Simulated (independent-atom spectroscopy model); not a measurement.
## Li₅In₄: X-ray fluorescence

Material: Li₅In₄, density 4.755 g/cm³ (from a DFT-relaxed cell). Simulated primary fluorescence of a thick homogeneous sample (Sherman equation, xraylib cascade cross sections); no secondary enhancement or detector response. Only a fixed set of main lines is modelled (Kα, Kβ; from Sc Lℓ, Lη, Lα, Lβ1-4,6,15, Lγ1-3; from Gd Mα and Mβ, which are rough), and Siegbahn partners within 80 eV are merged at their weighted mean. Lines under 1 keV or 0.3 % are left out.

Conditions: 20.216 keV photons, incidence 45°, take-off 45° from the surface.

```
energy (keV)  assignment  relative intensity  depth (μm)
       2.905       In Lℓ                 2.8         2.5
       3.112       In Lη                 1.0         2.9
       3.286    In Lα1,2               100.0         3.3
       3.487      In Lβ1                46.1         3.8
       3.559    In Lβ3,4                28.1         4.0
       3.608      In Lβ6                0.93         4.2
       3.714   In Lβ2,15                14.7         4.5
       3.922      In Lγ1                 2.3         1.7
       4.160    In Lγ2,3                 1.9         1.4
```

The depth is the 1/e sampling depth of each line in this geometry.

No peak is listed for Li: its lines are not excited, lie outside the range or fall under the cut.
